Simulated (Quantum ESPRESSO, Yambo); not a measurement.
Levels of theory for the gap of MoSe₂/WSe$_{2}$ heterobilayer

A free-standing MoSe2/WSe₂ heterobilayer (symmetry P3m1, slab cell 29.2 Å high): one geometry, one set of PBE (stringent potentials; Quantum ESPRESSO, PseudoDojo norm-conserving, 104 Ry, no spin-orbit coupling) orbitals, self-energies from Yambo (6×6×1 Γ-centred k mesh, bands 39 to 226 and a 6 Ry block in the screening, 226 bands in G with the Bruneval-Gonze terminator, plasmon pole fitted at 27.2 eV, slab-truncated Coulomb interaction, stochastic integration of W near q = 0).

The two layers were stacked on one mean lattice constant, in the stacking of the first one's bulk, and relaxed with PBE+D3(BJ) in a cell 29.2 Å high, with the Coulomb interaction truncated along z.

| level | gap Γ → (0.167, 0.167) (eV) | direct gap at K (eV) | rough Yambo cost |
|---|---|---|---|
| PBE (Quantum ESPRESSO) | 1.17 | 1.37 | – |
| exchange only (Hartree-Fock self-energy on PBE orbitals) | 5.67 | 5.86 | about 1/10 (8 states) |
| G0W0@PBE, plasmon pole | 1.52 | 1.83 | 1 (8 states) |

Bare exchange has no screening and gives the widest gap. All rows use the PBE edge points; in the exchange only run other k points give a smaller gap, 5.47 eV.

Costs are rough ratios of core time on shared machines.

Convergence of the G0W0 settings was not tested.

Without spin-orbit coupling, band edges of such heavy elements can be off by tenths of an eV.
